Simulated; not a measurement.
Given:

Mn$_{3}$IrN:
```
Mn3IrN
1.0
    3.71242     0.00000     0.00000
    0.00000     3.71242     0.00000
    0.00000     0.00000     3.71242
Ir Mn N
1 3 1
Direct
  0.00000   0.00000   0.00000
  0.00000   0.50000   0.50000
  0.50000   0.00000   0.50000
  0.50000   0.50000   0.00000
  0.50000   0.50000   0.50000
```

This is the PBEsol-relaxed structure.

Question: All from the unnamed program at the PBEsol level (PAW), unless another level is named. Predict the electronic character.

Answer: metallic (no gap).

Question: Give the formation energy from the elements (no fitted shifts).

Answer: -0.22 eV/atom.

Question: Give the density of states at the Fermi level.

Answer: 1.3 states/eV per atom (mean over ±0.08 eV).

Question: What about the gap with spin–orbit coupling?

Answer: none (metallic).

Space group Pm-3m (anti-perovskite). The workflow started from an entry of the Crystallography Open Database (COD). Its standing as an ambient phase is unchecked. The PBEsol relaxation kept the symmetry of its start. At this level the phase is dynamically unstable (imaginary phonons). The workflow began spin-polarised and lost its moments. The references are the lowest solids computed at this level, not always the standard phases (solids in place of the gases). Spin–orbit coupling is left out wherever it is not named.

Potentials: the later of the program's two PAW sets.
